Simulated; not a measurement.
TiSi in space group Pnma (No. 62; Ti on 4c, Si on 4c) at seven volumes, DFT-PBEsol with PAW potentials, shape and atoms relaxed at each. One row is withheld.

```csv
V (Å³/atom),P (GPa)
13.195,17.74
13.630,10.90
14.065,5.03
14.500,0.00
14.935,-4.32
15.370,?
15.805,-11.19
```

Task: Fit the shown pressures and predict the withheld one.

Result: P = (3/2)B₀(x^(7/2) − x^(5/2))[1 + (3/4)(B′ − 4)(x − 1)] with x = (V₀/V)^(2/3). Least squares on the six rows gives V₀ = 14.500 Å³/atom, B₀ = 155 GPa, B′ = 4.10. At V = 15.370, x = 0.9619 and P = -8.02 GPa. The run itself gave -8.02 GPa.

The first step of the workflow began from a Materials Project structure. It is of the FeB type, the structure usually reported for TiSi. Its stability against other phases was not computed here. The PBEsol relaxation kept the symmetry of its start; of distortions, only those at the zone centre were tested. The run is not spin-polarised.

Potentials: the earlier of the program's two PAW sets. The files were generated under PBE; for other functionals the program regenerates the frozen cores, and for LDA and PBEsol the local potential too.
